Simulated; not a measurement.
## Bands of VPt

```xyz
2
Lattice="2.6941 0.0000 0.0000 0.0000 2.6941 0.0000 0.0000 0.0000 3.8800" Properties=species:S:1:pos:R:3 pbc="T T T"
V     1.3470    1.3470    1.9400
Pt    0.0000    0.0000    0.0000
```

Atom numbers follow the list: V1, Pt2.

The geometry is COD entry 1538690, unchecked; take it as a test cell.

The program flagged that states of this open shell with less symmetry than the crystal's exist; other states may lie lower.

Spin–orbit coupling is left out, though it moves levels of the heavy atoms by tenths of an eV or more.

All numbers below come from an electronic-structure code, DFT, r2SCAN, all-electron LAPW, scalar-relativistic.

The runs use a Γ-centred 13×13×9 k mesh, Fermi–Dirac smearing of 0.05 eV, basis error target 0.25 meV/atom, spin-polarised from start moments V1 1.5 μB (the moments died away, and the run ended non-magnetic).

Points in fractions of the reciprocal vectors of this cell: Γ (0, 0, 0), X (0, 0.5, 0), M (0.5, 0.5, 0), Z (0, 0, 0.5), R (0, 0.5, 0.5), A (0.5, 0.5, 0.5). The path joins them by straight lines in the order Γ–X–M–Γ–Z–R–A–Z–X; legs that retrace an earlier one aren't tabulated. Energies are in eV from the Fermi level.

(1) Metal or insulator at this level of theory?

(2) Tabulate bands 25 to 31, counted from the lowest band of the run, along the path.

Answers

(1) No gap opens: metallic or semimetallic.

(2) 
```
k (1/Å)  point  band 25  band 26  band 27  band 28  band 29  band 30  band 31
   0.00      Γ    -3.16    -1.46    -1.36     0.15     1.96     2.23     2.23
   0.23           -3.09    -1.67    -1.25     0.19     0.65     2.16     2.29
   0.47           -2.89    -2.18    -1.08    -0.42     0.39     1.84     1.96
   0.70           -2.77    -2.61    -1.19    -1.11     0.92     1.35     1.68
   0.93           -3.20    -2.36    -1.66    -1.27     1.00     1.43     1.62
   1.17      X    -3.35    -2.25    -1.82    -1.32     0.87     1.32     2.11
   1.40           -3.32    -2.51    -0.78    -0.76     0.84     1.37     2.24
   1.63           -4.47    -1.48     0.28     0.35     0.80     1.52     2.51
   1.87           -3.04    -0.16     0.82     1.23     1.26     1.73     2.74
   2.10           -0.92     0.89     1.28     1.82     1.93     1.94     2.69
   2.33      M     0.35     0.98     2.02     2.02     2.13     2.33     2.33
   2.66           -1.42    -0.15     1.24     1.48     1.79     1.88     2.04
   2.99           -3.65    -2.77     0.44     0.64     0.89     1.23     2.07
   3.32           -4.03    -3.02    -0.42    -0.26     0.58     1.30     2.13
   3.65           -3.30    -1.91    -1.12     0.23     0.23     2.10     2.19
   3.98      Γ    -3.16    -1.46    -1.36     0.15     1.96     2.23     2.23
   4.14           -3.12    -1.45    -1.42    -0.01     1.53     2.10     2.10
   4.31           -3.01    -1.58    -1.42    -0.66     0.75     1.77     1.77
   4.47           -2.87    -1.85    -1.77    -1.39     0.26     1.38     1.38
   4.63           -2.73    -2.73    -1.93    -1.37    -0.02     1.05     1.05
   4.79      Z    -2.67    -2.67    -1.99    -1.36    -0.11     0.93     0.93
   5.02           -3.01    -2.69    -1.70    -1.64     0.23     1.00     1.13
   5.26           -2.89    -2.74    -2.39    -1.23     0.98     1.19     1.48
   5.49           -3.08    -2.81    -2.06    -0.86     1.37     1.71     1.79
   5.72           -2.88    -2.06    -1.19    -0.46     1.27     1.94     1.98
   5.96      R    -2.91    -0.89    -0.57    -0.16     0.70     1.91     2.05
   6.19           -3.22    -0.74    -0.66    -0.63     0.67     2.26     2.61
   6.42           -3.61    -1.57    -0.94    -0.03     0.56     2.18     4.01
   6.66           -3.00    -2.24    -1.37     0.39     0.71     2.22     5.73
   6.89           -2.69    -2.18    -1.70     0.28     1.01     2.65     6.62
   7.12      A    -2.61    -1.83    -1.83     0.35     1.02     2.96     8.11
   7.45           -2.55    -2.42    -1.94     0.19     1.01     2.34     5.20
   7.78           -3.86    -3.02    -2.03     0.26     0.72     1.09     3.59
   8.11           -3.99    -3.17    -2.24    -0.18     0.55     0.66     2.58
   8.44           -3.30    -2.72    -1.99    -1.28     0.42     0.82     1.52
   8.77      Z    -2.67    -2.67    -1.99    -1.36    -0.11     0.93     0.93
   9.06           -2.75    -2.74    -1.68    -1.60     0.20     1.20     1.26
   9.34           -2.85    -2.25    -1.81    -1.15     0.37     1.44     2.23
   9.62           -2.97    -2.58    -1.46    -0.97     0.80     1.31     1.98
   9.91           -3.24    -2.41    -1.62    -1.22     1.06     1.52     1.58
  10.19      X    -3.35    -2.25    -1.82    -1.32     0.87     1.32     2.11
```

Cost: the run behind this (2 atoms in its input) took 9.2 min of wall time on one thread (processor not recorded). The program was a development build.
